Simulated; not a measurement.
A relaxed structure of BaS2 is spoiled in several ways and relaxed again each time (noise and exchanges are one random draw each; squeezed and stretched starts keep its symmetry, which their runs cannot lower; pressure is positive under compression). These are PBE (plane waves to 420 eV, PAW, scalar-relativistic) values and carry that method's errors.

Space group C2/c (No. 15); a = 9.3178 Å, b = 4.8066 Å, c = 9.0944 Å, α = γ = 90.00°, β = 118.01°

| atom | site | symmetry | x | y | z |
|---|---|---|---|---|---|
| Ba | 4e | 2 | 0.0000 | 0.1400 | 0.7500 |
| S | 8f | 1 | 0.1607 | 0.6439 | 0.0207 |
(The calculation used a cell of 6 atoms; values per cell refer to that cell.)

| change | first pressure (GPa) | largest first force (eV/Å) | released (eV/atom) | moves | outcome | final group | E − E(parent) (eV/atom) |
|---|---|---|---|---|---|---|---|
| squeezed uniformly to 80 % of its volume | 15.6 | 2.15 | 0.24 | 8 | returns to the parent | C2/c | 0.000 |
| squeezed uniformly to 88 % of its volume | 7.3 | 1.08 | 0.073 | 4 | returns to the parent | C2/c | 0.000 |
| with every coordinate shifted by Gaussian noise of σ = 0.1 Å | -0.8 | 1.65 | 0.076 | 5 | returns to the parent | C2/c | 0.000 |

First-step values come from each run's starting, coarser k-mesh (6×6×3). Each cell has its own k-point mesh; energy differences are given only to the digits this allows. No spin polarisation in the result.
